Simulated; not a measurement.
K₂Pt (Fm-3m) from a database of computed structures, relaxed with r2SCAN, was run in a PAW code under altered settings. All numbers are computed, without spin polarisation but where a row says otherwise.

```xyz
3
Lattice="0.0000 3.7716 3.7716 3.7716 0.0000 3.7716 3.7716 3.7716 0.0000" Properties=species:S:1:pos:R:3 pbc="T T T"
K     5.6574    5.6574    5.6574
K     1.8858    1.8858    1.8858
Pt    0.0000    0.0000    0.0000
```

The base run's other keys:
```yaml
kpoints:
  mp_grid: { grid: [4, 4, 4] }
hamiltonian:
  xc: hse06
scf:
  occupations: { method: fixed }
  n_extra_bands: 4
```

It takes 15 iterations with 2085 plane waves at 420 eV and 8 k points, and leaves a mean stress of +0.78 GPa. The gap over this mesh is 2.247 eV. It ran on 4 threads of Arm Neoverse N1 (shared host).

Outcomes, with energy and stress as changes against the base:

| setting | outcome | ΔF (meV/atom) | Δ mean stress (GPa) | gap on the mesh (eV) | iterations | wall time |
| --- | --- | --- | --- | --- | --- | --- |
| PBE hybrid, exx coeff 0.2, unscreened | converged | – | 0.0 | 2.611 | 14 | 18 s |
| PBE hybrid, exx coeff 0.3, omega 0.2078 1/Å | converged | – | 0.0 | 2.296 | 14 | 19 s |
| hamiltonian.xc: r2scan50 (cutoff then 500 eV) | converged | – | -0.4 | 3.888 | 22 | 31 s |
| scf.occupations: gaussian 0.2 | converged | 0.0 | 0.0 | 2.247 | 14 | 18 s |

A dash marks a value that wasn't obtained or can't be compared. Stress is positive in compression. The base took 19 s.

- PBE hybrid, exx coeff 0.2, unscreened. That is 20 % exact exchange, at all ranges, against HSE06's 25 % screened at 0.208 1/Å. The mean stress moves by 0.0 GPa and the gap on the mesh by +0.365 eV (to 2.611). Totals of different functionals aren't comparable.
- PBE hybrid, exx coeff 0.3, omega 0.2078 1/Å. That is 30 % exact exchange, screened with ω = 0.2078 1/Å, against HSE06's 25 % screened at 0.208 1/Å. The mean stress moves by 0.0 GPa and the gap on the mesh by +0.049 eV (to 2.296). Totals of different functionals aren't comparable.
- hamiltonian.xc: r2scan50. The cutoff follows the functional, from 420 to 500 eV. The mean stress moves by -0.4 GPa and the gap on the mesh by +1.641 eV (to 3.888). It's another functional on the same cell, so totals aren't comparable.

Within 1 meV an atom, 0.1 GPa and 0.005 eV of the base stay: scf.occupations: gaussian 0.2.

Spin-orbit coupling is left out, which matters wherever the heavy atoms make up the band edges.

The program warns that its thresholds are loose for a hybrid's stress.

The meshes of the hybrids are coarse, so their gaps aren't converged to the digits shown.
